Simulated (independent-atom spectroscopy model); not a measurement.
Calculated for a thin film: kinematic factor at the mean atomic weight, Rutherford cross section in the laboratory frame with L'Ecuyer screening, area = atoms × cross section. Energy loss, isotope splitting and nuclear resonances are left out, resolution is ideal, and atoms about as light as the ion give no peak. Conditions: 2 MeV ⁴He ions, scattering angle 170°.

Q: Which composition gives this spectrum?

```tsv
energy (keV)	relative intensity
725	7.9
1525	18.0
1668	100.0
1741	55.4
```

In this model the signal per atom, relative to the largest, is 0.0237 for the peak at 725, 0.326 for the peak at 1525, 0.602 for the peak at 1668, 1.00 for the peak at 1741.

A. Sr₂In₂NiO₅
B. Sr₃InNiO₆
C. Sr₂In₃NiO₇
D. Sr₂InNi₂O₁₂

A: B. Assignments: 725 O, 1525 Ni, 1668 Sr, 1741 In. Intensity over signal per atom gives O 7.9/0.0237 ≈ 330, Ni 18.0/0.326 ≈ 55, Sr 100.0/0.602 ≈ 170, In 55.4/1.00 ≈ 55, in the ratio 6 : 1 : 3 : 1.
